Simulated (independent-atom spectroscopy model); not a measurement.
## X-ray reflectivity of V / GaN / SiC / MgO

Model calculation of the specular X-ray reflectivity by Parratt recursion with Névot-Croce roughness and Henke factors; no beam divergence or background; θ is the grazing angle of incidence, not 2θ. Photon energy 6930.3 eV; layers from the top.

```csv
layer,density (g/cm³),thickness (nm),roughness of its top (nm)
V,6.09,3.04,0.44
GaN,5.65,42.5,0.49
SiC,2.9,1.68,0.2
MgO,3.58,substrate,0.55
```

(θ (°), log₁₀ R): (0.070, -0.02), (0.090, -0.02), (0.110, -0.03), (0.130, -0.03), (0.150, -0.04), (0.170, -0.04), (0.190, -0.05), (0.210, -0.06), (0.230, -0.06), (0.250, -0.07), (0.270, -0.08), (0.290, -0.09), (0.310, -0.10), (0.330, -0.12), (0.350, -0.15), (0.370, -0.22), (0.390, -0.67), (0.410, -0.66), (0.430, -1.08), (0.450, -1.23), (0.470, -1.05), (0.490, -1.37), (0.510, -1.78), (0.530, -1.46), (0.550, -1.42), (0.570, -1.74), (0.590, -2.13), (0.610, -1.82), (0.630, -1.68), (0.650, -1.85), (0.670, -2.30), (0.690, -2.30), (0.710, -1.98), (0.730, -1.95), (0.750, -2.20), (0.770, -2.64), (0.790, -2.48), (0.810, -2.19), (0.830, -2.18), (0.850, -2.43), (0.870, -2.88), (0.890, -2.71), (0.910, -2.41), (0.930, -2.37), (0.950, -2.60), (0.970, -3.06), (0.990, -2.99), (1.010, -2.64), (1.030, -2.55), (1.050, -2.73), (1.070, -3.17), (1.090, -3.32), (1.110, -2.91), (1.130, -2.74), (1.150, -2.84), (1.170, -3.22), (1.190, -3.64), (1.210, -3.22), (1.230, -2.96), (1.250, -2.97)

The reflectivity stays below one half from 0.39° on. Away from its ends the grid shows 9 minima deeper than 0.02 in log₁₀ R, and log₁₀ R is -3.0 at 1.25°.
